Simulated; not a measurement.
CaTiO3 (cubic perovskite, Pm-3m) at seven volumes, the unnamed program at the LDA level (PAW), scaled uniformly. One row is withheld.

| V (Å³/atom) | P (GPa) |
|---|---|
| 10.016 | 23.68 |
| 10.346 | ? |
| 10.676 | 6.67 |
| 11.007 | -0.01 |
| 11.337 | -5.72 |
| 11.667 | -10.58 |
| 11.997 | -14.73 |

### Question
Fit the shown pressures and predict the withheld one.

### Answer
P = (3/2)B₀(x^(7/2) − x^(5/2))[1 + (3/4)(B′ − 4)(x − 1)] with x = (V₀/V)^(2/3). Least squares on the six rows gives V₀ = 11.006 Å³/atom, B₀ = 205 GPa, B′ = 4.27. At V = 10.346, x = 1.0421 and P = 14.47 GPa. The run itself gave 14.50 GPa.

The workflow started from a Materials Project entry (that database holds measured and hypothetical structures alike); the Crystallography Open Database files this formula in space group No. 221, but the cells were not matched. Whether it is the stable phase at ambient conditions was not checked. Symmetry was held in the LDA relaxation. At this level the phase is dynamically unstable (imaginary phonons). No spin polarisation was allowed.

Potentials: the later of the program's two PAW sets.
